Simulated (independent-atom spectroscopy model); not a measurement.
**Ho₃Ir: microprobe k-ratios**

Material: Ho₃Ir, density 10.912 g/cm³ (from a DFT-relaxed cell). Simulated microprobe data: single-scattering Monte Carlo (8000 tracks, Dirac elastic cross sections, Joy-Luo stopping), k-ratios against notional pure-element standards, absorption on the way out, no fluorescence or Coster-Kronig feeding. H to Be give no line.

Input settings:

```yaml
task: "epma"
elements: ["Ho", "Ir"]
counts: [3, 1]
density: 10.912   # g/cm^3
beam_energy: 15.0   # keV
take_off_angle: 40   # deg
```

Beam 15 keV at normal incidence, take-off angle 40°.

```
 line  mass share (%)  k-ratio  k / mass fraction  escaping fraction  mean depth (nm)
Ho Lα            72.0    0.719               1.00               0.96              120
Ir Mα            28.0    0.181               0.65               0.50              170
```

Run: 0.47 s of CPU time on 1 thread of Intel(R) Xeon(R) Processor @ 2.60GHz (shared host), peak memory 0.87 GiB. The time includes the standards where they had not yet been cached.
